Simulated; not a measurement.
A run. Input:

Input:
```yaml
crystal:
  lattice:
    - [5.8467112389, 0.0, 0.0]
    - [0.0, 6.7329264506, 0.0]
    - [0.0, 0.0, 5.4740738599]
  atoms:
    - { symbol: Zn, position: [0.5827430425, 0.8749713647, 0.9987967025] }
    - { symbol: Zn, position: [0.4172569575, 0.1250286353, 0.4987967025] }
    - { symbol: Zn, position: [0.9172569575, 0.3749713647, 0.4987967025] }
    - { symbol: Zn, position: [0.0827430425, 0.6250286353, 0.9987967025] }
    - { symbol: Sn, position: [0.5880633635, 0.3750808433, 0.9992357205] }
    - { symbol: Sn, position: [0.4119366365, 0.6249191567, 0.4992357205] }
    - { symbol: Sn, position: [0.9119366365, 0.8750808433, 0.4992357205] }
    - { symbol: Sn, position: [0.0880633635, 0.1249191567, 0.9992357205] }
    - { symbol: N, position: [0.5825142172, 0.3744203425, 0.3782539996] }
    - { symbol: N, position: [0.4174857828, 0.6255796575, 0.8782539996] }
    - { symbol: N, position: [0.9174857828, 0.8744203425, 0.8782539996] }
    - { symbol: N, position: [0.0825142172, 0.1255796575, 0.3782539996] }
    - { symbol: N, position: [0.579979189, 0.8756648853, 0.3737035774] }
    - { symbol: N, position: [0.420020811, 0.1243351147, 0.8737035774] }
    - { symbol: N, position: [0.920020811, 0.3756648853, 0.8737035774] }
    - { symbol: N, position: [0.079979189, 0.6243351147, 0.3737035774] }
kpoints:
  mp_grid: { grid: [5, 4, 5] }
hamiltonian:
  xc: r2scan
  pseudopotentials: { kind: paw }
scf:
  occupations: { method: gaussian, width: 0.01 }
relax:
  f_tol: 0.01
  max_steps: 60
  cell: { stress_tol: 0.015 }
output: { eigenvalues: true }
```

Output (shortened):

```
Pseudopotential: Zn, paw, valence charge 12
Pseudopotential: Sn, paw, valence charge 14
Pseudopotential: N, paw, valence charge 5
Functional definition: r2SCAN
Crystal: 16 atoms, lattice volume = 215.490 Å³
Basis set: ecut = 500 eV, 5491 PW (Γ), exchange–correlation on 180×200×160 points (64 copies of the dense FFT grid, shifted against one another)
Bands: 88, of which v1, the nominal top of the filled ones, is band 72 counted from 1 (71 counted from 0)
Symmetry: 4 space group operations
Space group: Pna21 (ITA 33), of the structure as read, at distance tolerance 6.0e-5 Å
k-points: 27 of 100 (time reversal used)
SCF iter   1: F=—  HF=-40537.025332 eV  |F-HF|=—  |Δ(HF+E_count)|=         —  Δρ=1.50e-2  dr2=2.48e-1  dr2_τ=6.12e-1  ethr=1.77e-3  ⟨swp⟩=6.3  Hψ=9922  notcnv=0  defer=40
preconditioner: auto → Resta (q_TF=auto, 2.551 Å⁻¹)
SCF iter   2: F=—  HF=-40537.171403 eV  |F-HF|=—  |Δ(HF+E_count)|=   1.46e-1  Δρ=4.59e-3  dr2=3.23e-2  dr2_τ=1.46e-3  ethr=1.72e-4  ⟨swp⟩=2.8  Hψ=4246  notcnv=0  defer=248
SCF iter   3: F=—  HF=-40537.162718 eV  |F-HF|=—  |Δ(HF+E_count)|=   8.69e-3  Δρ=3.91e-3  dr2=1.77e-2  dr2_τ=3.27e-4  ethr=2.24e-5  ⟨swp⟩=2.0  Hψ=3487  notcnv=0  defer=248
SCF iter   4: F=—  HF=-40537.160528 eV  |F-HF|=—  |Δ(HF+E_count)|=   2.19e-3  Δρ=7.72e-4  dr2=7.13e-4  dr2_τ=2.78e-5  ethr=1.23e-5  ⟨swp⟩=3.0  Hψ=3529  notcnv=0  defer=248
SCF iter   5: F=—  HF=-40537.160635 eV  |F-HF|=—  |Δ(HF+E_count)|=   1.08e-4  Δρ=2.13e-4  dr2=1.09e-4  dr2_τ=6.05e-6  ethr=4.95e-7  ⟨swp⟩=2.0  Hψ=3231  notcnv=0  defer=248
SCF iter   6: F=—  HF=-40537.160633 eV  |F-HF|=—  |Δ(HF+E_count)|=   2.55e-6  Δρ=7.54e-5  dr2=1.03e-5  dr2_τ=1.26e-6  ethr=7.58e-8  ⟨swp⟩=2.0  Hψ=3473  notcnv=0  defer=248
SCF iter   7: F=—  HF=-40537.160487 eV  |F-HF|=—  |Δ(HF+E_count)|=   1.45e-4  Δρ=2.99e-5  dr2=1.93e-6  dr2_τ=3.30e-7  ethr=7.17e-9  ⟨swp⟩=2.0  Hψ=3532  notcnv=0  defer=248
SCF iter   8: F=—  HF=-40537.160487 eV  |F-HF|=—  |Δ(HF+E_count)|=   1.44e-7  Δρ=9.91e-6  dr2=1.44e-7  dr2_τ=1.47e-8  ethr=1.34e-9  ⟨swp⟩=2.0  Hψ=3485  notcnv=0  defer=248
SCF iter   9: F=-40537.160487 eV  HF=-40537.160487 eV  |F-HF|=1.73e-9  |Δ(HF+E_count)|=   1.55e-7  Δρ=3.24e-6  dr2=2.26e-8  dr2_τ=1.17e-9  ethr=6.94e-11  ⟨swp⟩=12.1  Hψ=12031  notcnv=0
SCF 1 converged in 9 iterations: F = -40537.160487 eV  dr2 = 2.26e-8
relax step   1: F+E_penalty+E_count = -40537.16048737 eV  Δ(F+E_penalty+E_count) = +0.000e0 eV  max|allowed force component| = 3.875e-3 eV/Å  Δτ_max = 0.0000 Å  P = +0.001 GPa  Ω = 215.490 Å³  (9 SCF iters, dr2 threshold 1.00e-7 eV, accepted)
Crystal: 16 atoms, lattice volume = 215.490 Å³
iter 1 solved again at ethr=1.09e-7 eV; its pass at ethr=3.10e-3 eV (dr2=1.58e-4 eV) is discarded
SCF iter   1: F=—  HF=-40537.160637 eV  |F-HF|=—  |Δ(HF+E_count)|=         —  Δρ=3.76e-6  dr2=3.37e-8  dr2_τ=1.94e-9  ethr=1.09e-7  ⟨swp⟩=4.4  Hψ=17365  notcnv=0
preconditioner: auto → Resta (q_TF=auto, 2.551 Å⁻¹)
SCF iter   2: F=—  HF=-40537.160487 eV  |F-HF|=—  |Δ(HF+E_count)|=   1.49e-4  Δρ=1.85e-6  dr2=4.66e-9  dr2_τ=1.30e-9  ethr=2.34e-11  ⟨swp⟩=3.6  Hψ=6000  notcnv=0
SCF iter   3: F=—  HF=-40537.160487 eV  |F-HF|=—  |Δ(HF+E_count)|=   2.15e-9  Δρ=1.04e-6  dr2=1.83e-9  dr2_τ=7.97e-11  ethr=3.24e-12  ⟨swp⟩=2.3  Hψ=3181  notcnv=0
SCF iter   4: F=—  HF=-40537.160487 eV  |F-HF|=—  |Δ(HF+E_count)|=   1.85e-9  Δρ=4.22e-7  dr2=2.23e-10  dr2_τ=6.37e-12  ethr=1.27e-12  ⟨swp⟩=2.0  Hψ=3780  notcnv=0
SCF iter   5: F=—  HF=-40537.160487 eV  |F-HF|=—  |Δ(HF+E_count)|=  6.55e-11  Δρ=1.36e-7  dr2=2.29e-11  dr2_τ=1.65e-12  ethr=1.00e-12  ⟨swp⟩=2.0  Hψ=2862  notcnv=0
SCF iter   6: F=-40537.160487 eV  HF=-40537.160487 eV  |F-HF|=2.18e-11  |Δ(HF+E_count)|=  1.46e-11  Δρ=2.87e-8  dr2=1.48e-12  dr2_τ=1.25e-13  ethr=1.00e-12  ⟨swp⟩=6.0  Hψ=10627  notcnv=0
SCF 2 converged in 6 iterations: F = -40537.160487 eV  dr2 = 1.48e-12
relax step   2: F+E_penalty+E_count = -40537.16048738 eV  Δ(F+E_penalty+E_count) = -8.375e-9 eV  max|allowed force component| = 3.879e-3 eV/Å  Δτ_max = 0.0000 Å  P = +0.001 GPa  Ω = 215.490 Å³  stress off target by 8.11e-3 GPa  SCF on the basis re-selected at …
basis re-selected at this cell: Δ(F+E_penalty+E_count) = -8.375e-9 eV, ΔP =  0.000 GPa vs the last step
the relaxation is at rest under the 4 symmetry operations that the run kept from its start: a minimum is not shown …
SCF converged after 6 iterations
Free energy (F): -40537.160487 eV
Harris-Foulkes:  -40537.160487 eV  (|F-HF|=2.18e-11)
Internal energy: -40537.160487 eV  (E = F + TS)
E sigma→0 (E₀):  -40537.160487 eV
Fermi energy:    9.854050 eV
--- Per-component energies (eV) ---
  E_band       = -80.483101
  E_kinetic    = 2313.675487
  E_local      = -11336.082419  (includes V_loc(G=0)·N_el)
  E_nonlocal   = 2718.325694
  E_hartree    = 5375.474789
  E_xc         = -2461.580964
  E_vxc        = -1295.867304  (∫ρ·V_xc dr)
  E_paw        = -25102.654468  (= ΣΔE_a)
  E_vpaw       = -3307.369319  (= ΣTr[D̂ρ^β])
  E_aug_tail   = -0.000029  (compensation charges beyond the density's cutoff)
  E_vtau       = 75.885156  (kinetic-family band-sum trace: ∫τ·v_τ [+ j·A + Jᵃ·Aᵃ] dr)
  E_ewald      = -12046.292865
  E_core_change = 1.974288  (= ΣΔE_core)
  E_smearing   =  0.000000  (= −TS)
  E_closure    =  0.000000  (closes the sum)
  Σ components = -40537.160487   (vs F -40537.160487, Δ=0.00e0)
  [band-id]    e_kinetic+e_local+e_nonlocal+2·e_hartree+e_vxc+e_vpaw+e_augmentation_tail+e_vtau = -80.483155   (vs E_band -80.483101, Δ=-5.44e-5)
--- Forces (eV/Å), atoms counted from 1 ---
  atom   1  Zn    -0.00387875    -0.00021868     0.00017224
  atom   2  Zn     0.00387875     0.00021868     0.00017224
  atom   3  Zn     0.00387875    -0.00021868     0.00017224
  atom   4  Zn    -0.00387875     0.00021868     0.00017224
  atom   5  Sn    -0.00047363     0.00023140     0.00030846
  atom   6  Sn     0.00047363    -0.00023140     0.00030846
  atom   7  Sn     0.00047363     0.00023140     0.00030846
  atom   8  Sn    -0.00047363    -0.00023140     0.00030846
  atom   9  N     -0.00159790    -0.00358773     0.00074025
  atom  10  N      0.00159790     0.00358773     0.00074025
  atom  11  N      0.00159790    -0.00358773     0.00074025
  atom  12  N     -0.00159790     0.00358773     0.00074025
  atom  13  N     -0.00180307     0.00318802    -0.00122635
  atom  14  N      0.00180307    -0.00318802    -0.00122635
  atom  15  N      0.00180307     0.00318802    -0.00122635
  atom  16  N     -0.00180307    -0.00318802    -0.00122635
  max |Σ_I F_I| component: 2.16e-5 eV/Å
--- Stress (GPa, compression-positive) ---
        0.008110       0.000000       0.000000
        0.000000      -0.002686       0.000000
        0.000000       0.000000      -0.002298
  P = ⅓ Tr σ = 0.0010 GPa (0.010 kbar)
--- Band table (eV; the first three rows and the last of 27) ---
  k-point 0: bands = ["-12.1278", "-12.1262", "-12.1177", "-12.1078", "-12.0968", "-12.0121", "-12.0022", "-11.8852", "-11.8847", "-11.8840", "-11.8832", "-11.8654", "-11.8196", "-11.8040", "-11.7913", "-11.7749", "-11.7712", "-11.7467", "-11.7462", …
  k-point 1: bands = ["-12.1268", "-12.1179", "-12.1164", "-12.1076", "-12.0955", "-12.0117", "-11.9975", "-11.8920", "-11.8866", "-11.8840", "-11.8839", "-11.8725", "-11.8111", "-11.8010", "-11.7866", "-11.7773", "-11.7684", "-11.7510", "-11.7482", …
  k-point 2: bands = ["-12.1234", "-12.1197", "-12.1068", "-12.1065", "-12.0762", "-12.0398", "-11.9618", "-11.9209", "-11.8887", "-11.8865", "-11.8822", "-11.8791", "-11.7938", "-11.7917", "-11.7819", "-11.7733", "-11.7653", "-11.7625", "-11.7536", …
  k-point 26: bands = ["-12.1388", "-12.1346", "-12.1171", "-12.1140", "-12.0320", "-12.0178", "-11.9749", "-11.9728", "-11.8889", "-11.8848", "-11.8525", "-11.8499", "-11.8089", "-11.8023", "-11.7918", "-11.7910", "-11.7534", "-11.7529", "-11.7438", …
--- Relaxed structure (1 steps of the walk, 1 accepted, 1 SCFs on fresh bases) ---
  F+E_penalty+E_count = -40537.16048738 eV   max|allowed force component| = 3.879e-3 eV/Å   (the final SCF, on the basis selected at the relaxed cell)
  cell:  # Å, volume = 215.4895 Å³
    - [5.8467112389, 0.0, 0.0]
    - [0.0, 6.7329264506, 0.0]
    - [0.0, 0.0, 5.4740738599]
  atoms:
    - { symbol: Zn, position: [0.5827430425, 0.8749713646999999, 0.9987967024999999] }
    - { symbol: Zn, position: [0.4172569575, 0.12502863529999997, 0.49879670249999997] }
    - { symbol: Zn, position: [0.9172569574999999, 0.3749713646999999, 0.49879670249999997] }
    - { symbol: Zn, position: [0.0827430425, 0.6250286353, 0.9987967024999999] }
    - { symbol: Sn, position: [0.5880633634999999, 0.37508084329999997, 0.9992357204999999] }
    - { symbol: Sn, position: [0.4119366365, 0.6249191566999998, 0.4992357205] }
    - { symbol: Sn, position: [0.9119366364999999, 0.8750808432999999, 0.4992357205] }
    - { symbol: Sn, position: [0.0880633635, 0.12491915669999999, 0.9992357204999999] }
    - { symbol: N, position: [0.5825142172, 0.37442034249999995, 0.3782539996] }
    - { symbol: N, position: [0.4174857827999999, 0.6255796574999999, 0.8782539995999998] }
    - { symbol: N, position: [0.9174857828, 0.8744203424999998, 0.8782539995999998] }
    - { symbol: N, position: [0.08251421719999999, 0.1255796575, 0.3782539996] }
    - { symbol: N, position: [0.579979189, 0.8756648852999999, 0.37370357739999993] }
    - { symbol: N, position: [0.42002081099999994, 0.12433511469999999, 0.8737035773999999] }
    - { symbol: N, position: [0.9200208109999999, 0.3756648852999999, 0.8737035773999999] }
    - { symbol: N, position: [0.07997918899999999, 0.6243351146999999, 0.37370357739999993] }
```

Cost: roughly 4 core-minutes on shared cores.

Space group Pna2_1. The cell was relaxed with r²SCAN under the symmetry of its start. Spin–orbit coupling is left out wherever it is not named.

Potentials: the later of the program's two PAW sets.

The program is a plane-wave DFT code.
